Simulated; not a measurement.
**RaS in the rocksalt structure**

Level of theory: DFT, r²SCAN, scalar-relativistic, no spin polarisation; plane waves to 600 eV with PAW datasets, Γ-centred 6×6×6 mesh, 0.05 eV Gaussian smearing; PAW files: the program's generated set soft_2.

```
Ra S
1.0
     0.00000    3.31117    3.31117
     3.31117    0.00000    3.31117
     3.31117    3.31117    0.00000
Ra S
1 1
Cartesian
  3.3112 3.3112 3.3112
  0.0000 0.0000 0.0000
```

The start was a prototype's sites filled with these elements, not a measured cell.

The cell above was scaled in volume, its shape and atoms being fixed by the lattice's symmetry. Energies are counted from the cell above.

The cell is relaxed to zero pressure at this level.

```json
{"V (Å³/atom)": "34.851", "ΔE (meV/atom)": "7.99", "P from the stress (GPa)": "1.83"}
{"V (Å³/atom)": "35.577", "ΔE (meV/atom)": "1.92", "P from the stress (GPa)": "0.86"}
{"V (Å³/atom)": "36.303", "ΔE (meV/atom)": "0.00", "P from the stress (GPa)": "0.00"}
{"V (Å³/atom)": "37.029", "ΔE (meV/atom)": "1.78", "P from the stress (GPa)": "-0.77"}
{"V (Å³/atom)": "37.755", "ΔE (meV/atom)": "6.90", "P from the stress (GPa)": "-1.47"}
{"V (Å³/atom)": "38.844", "ΔE (meV/atom)": "20.04", "P from the stress (GPa)": "-2.38"}
```

Q: Do the energies and the pressures agree? Compare −ΔE/ΔV between neighbouring points (1 meV/Å³ = 0.1602 GPa) with the mean of their pressures.

A: 
```json
{"interval (Å³/atom)": "34.85 to 35.58", "−ΔE/ΔV (GPa)": "1.3", "mean P (GPa)": "1.3"}
{"interval (Å³/atom)": "35.58 to 36.30", "−ΔE/ΔV (GPa)": "0.4", "mean P (GPa)": "0.4"}
{"interval (Å³/atom)": "36.30 to 37.03", "−ΔE/ΔV (GPa)": "-0.4", "mean P (GPa)": "-0.4"}
{"interval (Å³/atom)": "37.03 to 37.76", "−ΔE/ΔV (GPa)": "-1.1", "mean P (GPa)": "-1.1"}
{"interval (Å³/atom)": "37.76 to 38.84", "−ΔE/ΔV (GPa)": "-1.9", "mean P (GPa)": "-1.9"}
```
They differ by 0.01 GPa at most.

Q: What do the two routes give for V0, B0 and B0′?

A: A third-order Birch–Murnaghan fit of the energies: V0 = 36.30 Å³/atom, B0 = 41 GPa, B0′ = 4.5. A polynomial of P in ln V, with B = −dP/d ln V at P = 0: V0 = 36.30 Å³/atom, B0 = 41 GPa, B0′ = 4.5.

B0·V0 = 40.9 GPa × 36.30 Å³ = 9.26 eV/atom sets the scale: near the minimum ΔE ≈ ½ B0 V0 x², with x = V/V0 − 1, and a pressure of 0.4 GPa squeezes the volume by about 1 %. At the ends of the curve: x = −4.0 % predicts 7.4 meV/atom and the run gives 8.0; x = +7.0 % predicts 22.7 meV/atom and the run gives 20.0. Compression costs more and expansion less than the parabola says, since the crystal stiffens as it shrinks; B0′ measures that.

For elements this heavy, spin–orbit coupling would shift levels and gaps; it isn't included here.

Cost: 6 of the runs behind this (r2SCAN single point; inputs of 2 atoms) took 2.7 to 14 s of wall time each (median 3.1 s), on 2 threads of AMD EPYC 7R43 (Zen 3). Launch command: `dft run input.yaml --threads 2 --pin off --max-ram 3072MiB --backend cpu --events-out ev --progress --plain --runs-dir out`. The hosts were shared, and the program was a development build.
